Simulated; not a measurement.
CaC₂ (CaC2 type, I4/mmm) under volume change, DFT-r²SCAN with PAW potentials, shape and atoms relaxed at each volume.

```json
[
 {"V (Å³/atom)": "14.492", "E − E(relaxed) (meV/atom)": "27.9", "P (GPa)": "6.76", "gap on the k-mesh (eV)": "1.25"},
 {"V (Å³/atom)": "14.970", "E − E(relaxed) (meV/atom)": "11.7", "P (GPa)": "4.14", "gap on the k-mesh (eV)": "1.40"},
 {"V (Å³/atom)": "15.448", "E − E(relaxed) (meV/atom)": "2.8", "P (GPa)": "1.91", "gap on the k-mesh (eV)": "1.53"},
 {"V (Å³/atom)": "15.926", "E − E(relaxed) (meV/atom)": "0.0", "P (GPa)": "0.01", "gap on the k-mesh (eV)": "1.66"},
 {"V (Å³/atom)": "16.404", "E − E(relaxed) (meV/atom)": "2.5", "P (GPa)": "-1.61", "gap on the k-mesh (eV)": "1.78"},
 {"V (Å³/atom)": "16.881", "E − E(relaxed) (meV/atom)": "9.4", "P (GPa)": "-2.98", "gap on the k-mesh (eV)": "1.89"},
 {"V (Å³/atom)": "17.359", "E − E(relaxed) (meV/atom)": "20.0", "P (GPa)": "-4.14", "gap on the k-mesh (eV)": "2.00"}
]
```

Question: What does a third-order Birch–Murnaghan fit give for V₀, B₀ and B′?

Answer: V₀ = 15.93 Å³/atom, B₀ = 58.2 GPa, B′ = 4.4.

Question: How does the gap respond to pressure near equilibrium?

Answer: dE_g/d ln V ≈ 4.1 eV, so dE_g/dP = −(dE_g/d ln V)/B₀ ≈ -71 meV/GPa (for the gap sampled on this mesh).

The workflow started from a Materials Project entry. This is the tetragonal room-temperature form of calcium carbide, with C₂ dumbbells along c. The cell was relaxed with r²SCAN under the symmetry of its start; its stability against distortions is not shown here.

Potentials: the later of the program's two PAW sets.
